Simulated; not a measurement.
# Guessed and relaxed cells of La₂Au

The cell of La₂Au is invented: random cell by space group and Wyckoff sites (P6/mmm, No. 191). Lengths were set from tabulated atomic sizes, so they are only a guess.

start.cif

```cif
data_structure
_symmetry_space_group_name_H-M 'P 1'
_symmetry_Int_Tables_number 1
_cell_length_a 5.0664
_cell_length_b 5.0664
_cell_length_c 4.5532
_cell_angle_alpha 90.000
_cell_angle_beta 90.000
_cell_angle_gamma 120.000
_cell_volume 101.22
loop_
_atom_site_label
_atom_site_type_symbol
_atom_site_fract_x
_atom_site_fract_y
_atom_site_fract_z
_atom_site_occupancy
La1 La 0.33333 0.66667 0.50000 1
La2 La 0.66667 0.33333 0.50000 1
Au1 Au 0.00000 0.00000 0.00000 1
```

Method: DFT PBE, scalar-relativistic, plane waves, PAW. Cutoff 420 eV, Gaussian smearing, Γ-centred meshes. Cell and atoms relax first on a coarse mesh and then on a finer one. In between, the cell is made exact in the group found at 0.06 Å. In metals the finer mesh still leaves noise of several meV/atom or more. The steps can't lower the symmetry of their start. No spin polarisation.

end.cif

```cif
data_structure
_symmetry_space_group_name_H-M 'P 1'
_symmetry_Int_Tables_number 1
_cell_length_a 5.3016
_cell_length_b 5.3016
_cell_length_c 3.2461
_cell_angle_alpha 90.000
_cell_angle_beta 90.000
_cell_angle_gamma 120.000
_cell_volume 79.02
loop_
_atom_site_label
_atom_site_type_symbol
_atom_site_fract_x
_atom_site_fract_y
_atom_site_fract_z
_atom_site_occupancy
La1 La 0.33333 0.66667 0.50000 1
La2 La 0.66667 0.33333 0.50000 1
Au1 Au 0.00000 0.00000 0.00000 1
```

The symmetry stays P6/mmm (No. 191). The volume per atom shrinks by 21.9 %, from 33.7 to 26.3 Å³. The shortest distance goes from 2.93 Å (La–La) to 3.06 Å (La–La). The ratio c/a of the conventional cell changes by a factor of 0.68. The energy falls by about 0.56 eV/atom (the start's value is from the coarse mesh).

| Property | Result |
| --- | --- |
| Volume per atom | 26.34 Å³ |
| Density | 9.98 g/cm³ |
| Energy over the elements | −0.22 eV/atom |
| Gap on the 12×12×14 mesh of the 3-atom cell | 0 eV (a metal) |

The zero of energy is the elements' standard structures at the same level; no fitted shifts are applied.

The last run used Gaussian smearing of 0.10 eV. Spin–orbit coupling, which can matter for Au, is left out. A structure relaxed within its symmetry needn't be a true minimum. In all, the 4 runs took 2.1 min on 1 thread of Intel(R) Xeon(R) Platinum 8488C (Sapphire Rapids), on a shared host. Another cell of La2Au relaxed alike, in Fm-3m, lies 162 meV/atom lower, so this cell isn't the stable form at this level.
